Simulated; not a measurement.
A geometry of TiCo away from equilibrium: step 10 of the relaxation of a randomly generated symmetric cell of TiCo (space group No. 194). All values below come from PBEsol (plane waves to 420 eV, PAW, scalar-relativistic). Γ-centred k-mesh 12×12×5 on the run's cell (coarser than for final values), Fermi–Dirac smearing 0.05 eV.

```xyz
4
Lattice="3.7305 0.0000 0.0000 -1.8653 3.2307 0.0000 0.0000 0.0000 4.9087" Properties=species:S:1:pos:R:3:forces:R:3 pbc="T T T" free_energy=-15131.452 pressure_GPa=13.7
Co     1.8653     1.0769     1.2272    0.0000    0.0000    0.0000
Co     0.0000     2.1538     3.6815    0.0000    0.0000    0.0000
Ti     0.0000     2.1538     1.2272    0.0000    0.0000    0.0000
Ti     1.8653     1.0769     3.6815    0.0000    0.0000    0.0000
```

Positions in Å, forces in eV/Å, free energy of the cell in eV (comparable only within this code, potentials and settings). Largest force: all forces are below 0.005 eV/Å; the geometry lies 0.12 eV/atom above the end of its relaxation.

Spin-polarised start, with parallel moments on Co.

No spin polarisation in the result: the starting moments vanished. A magnetic state may lie lower.

The run could not lose the symmetry of its start: the end is stationary, and may be a saddle point rather than a minimum.

All atoms sit on sites fixed by symmetry, so only the cell could relax.

The end of the path is a generated cell of TiCo: the first start was made by a random draw of sites in a space group, and the end was not matched to a known phase here, so it may be hypothetical. Known forms of TiCo include space group No. 221.
